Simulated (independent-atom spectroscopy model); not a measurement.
# X-ray reflectivity of TiO₂ / InP / Rh / Si

Simulated: specular X-ray reflectivity by Parratt recursion with Névot-Croce roughness and Henke factors; no beam divergence or background; θ is the grazing angle of incidence, not 2θ. Photon energy 8047.8 eV; layers from the top.

| layer | density (g/cm³) | thickness (nm) | roughness of its top (nm) |
| --- | --- | --- | --- |
| TiO₂ | 3.94 | 28 | 0.99 |
| InP | 4.28 | 3.35 | 0.26 |
| Rh | 11.68 | 6.62 | 0.62 |
| Si | 2.33 | substrate | 0.43 |

(θ (°), log₁₀ R): (0.080, -0.01), (0.110, -0.02), (0.140, -0.03), (0.170, -0.03), (0.200, -0.05), (0.230, -0.06), (0.260, -0.10), (0.290, -0.32), (0.320, -0.53), (0.350, -0.44), (0.380, -0.84), (0.410, -0.46), (0.440, -0.60), (0.470, -0.88), (0.500, -0.73), (0.530, -0.81), (0.560, -1.17), (0.590, -1.24), (0.620, -1.22), (0.650, -1.55), (0.680, -2.07), (0.710, -2.03), (0.740, -2.19), (0.770, -3.07), (0.800, -3.63), (0.830, -3.28), (0.860, -4.02), (0.890, -2.83), (0.920, -2.55), (0.950, -2.67), (0.980, -2.74), (1.010, -2.53), (1.040, -2.47), (1.070, -2.63), (1.100, -2.77), (1.130, -2.71), (1.160, -2.74), (1.190, -2.96), (1.220, -3.19), (1.250, -3.22)

The reflectivity stays below one half from 0.29° on. Away from its ends the grid shows 8 minima deeper than 0.02 in log₁₀ R, and log₁₀ R is -3.2 at 1.25°. Above the critical angle this step would barely resolve the fastest fringes.
